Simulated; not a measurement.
Te (P3_221), relaxed with PBE (plane waves, PAW): a = 4.5246 Å, b = 4.5246 Å, c = 5.9520 Å, α = 90.00°, β = 90.00°, γ = 120.00°.

gap (eV): 0.21

The same phase is relaxed and computed with PBE+D3(BJ) in the same code. What are the cell and these values now?

a = b = 4.3146 Å, c = 5.9737 Å, α = β = 90.00°, γ = 120.00°.

* **gap (eV)**: none

Not the usual ambient phase: Te, P3_221 (Te on 3a). Weakly bound layers, chains or molecules computed without a dispersion correction, so cells and soft constants are ill determined: Te, P3_221 (Te on 3a) with PBE. All cells were relaxed under the symmetry of their starts (and spin orders); stability against distortions was not tested throughout. Spin–orbit coupling is left out wherever it is not named.

Potentials: the earlier of the program's two PAW sets.

The program is a plane-wave DFT code.
